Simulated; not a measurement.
**RaBi₃ (space group Pm-3m, from a cell of BaBi3): a workflow**

Computed with an electronic-structure code (plane waves, PAW, 600 eV cutoff): LDA, scalar-relativistic, no spin polarisation, Γ-centred 6×6×6 mesh, 0.05 eV Gaussian smearing; PAW files: the program's generated set soft_2.

This is a trial structure made by placing the elements on a prototype's sites, so it needn't be the stable form.

The start:

```xyz
4
Lattice="5.4999 0.0000 0.0000 0.0000 5.4999 0.0000 0.0000 0.0000 5.4999" Properties=species:S:1:pos:R:3 pbc="T T T"
Ra    0.0000    0.0000    0.0000
Bi    0.0000    2.7500    2.7500
Bi    2.7500    0.0000    2.7500
Bi    2.7500    2.7500    0.0000
```

The runs in order:

```
run  level  k-mesh        kind  V (Å³/atom)  P (GPa)  E − E(final) (meV/atom)  gap on the mesh (eV)
  1    LDA   6×6×6  fixed cell        41.59     -6.5                    212.9                 metal
  2    LDA   6×6×6  fixed cell        39.80     -5.8                    144.0                 metal
  3    LDA   6×6×6  fixed cell        37.81     -4.8                     78.2                 metal
  4    LDA   6×6×6  fixed cell        35.92     -3.4                     29.4                 metal
  5    LDA   6×6×6  fixed cell        34.12     -1.7                      0.0                 metal
```

At this volume the pressure is -1.7 GPa, so the search was stopped short, and this level's equilibrium lies at a smaller volume.

The final structure (symmetry read at 0.01 Å). It takes space group Pm-3m (No. 221, cubic). The conventional cell has a = 5.149 Å, b = 5.149 Å, c = 5.149 Å, α = 90.00°, β = 90.00°, γ = 90.00°. Ra (site symmetry m-3m) is surrounded by 12 Bi at 3.64 Å. Bi (site symmetry 4/mmm) has 4 Ra at 3.64 Å and 8 Bi at 3.64 Å as nearest neighbours. (Neighbours are counted to 15 % beyond the shortest distance.)

```
atom  site  symmetry       x       y       z
  Ra    1a      m-3m  0.0000  0.0000  0.0000
  Bi    3c    4/mm.m  0.0000  0.5000  0.5000
```

At the final geometry the gap, band path included, is zero (metallic). The runs in the table took roughly 2.2 core-minutes.

**Why it comes out so.**

With 65 valence electrons in the calculation's cell and no magnetic order, the bands, two electrons each, can't all be full or empty: band theory demands a metal.

Spin–orbit coupling, which matters for such heavy elements, is left out.
